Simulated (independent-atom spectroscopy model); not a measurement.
# Angle-resolved photoemission from 0.44 nm AlN on SiO₂

Simulated: angle-resolved photoelectron peak ratio of a uniform film on a substrate, with effective attenuation lengths from TPP-2M inelastic mean free paths (nominal band gaps) corrected for elastic scattering by the single-scattering albedo, Dirac-Hartree-Slater cross sections, magic-angle geometry in the dipole approximation. Angles are from the surface normal. Film AlN (3.06 g/cm³) on SiO₂ (2.2 g/cm³), photon energy 1486.7 eV, peaks N 1s (film) and O 1s (substrate).

Attenuation lengths: 2.30 nm for the film peak in the film, 2.06 nm for the substrate peak in the film and 2.59 nm in the substrate.

The ratio is R = R∞·[1 − exp(−d/(L_f cos θ))]/exp(−d/(L_s cos θ)), with L_f and L_s the first two lengths and R∞ = 0.5582 the ratio of the bulk signals, which holds the third.

```tsv
emission angle (°)	film/substrate ratio
0	0.120
10	0.122
20	0.129
30	0.141
40	0.163
45	0.179
50	0.200
55	0.230
```
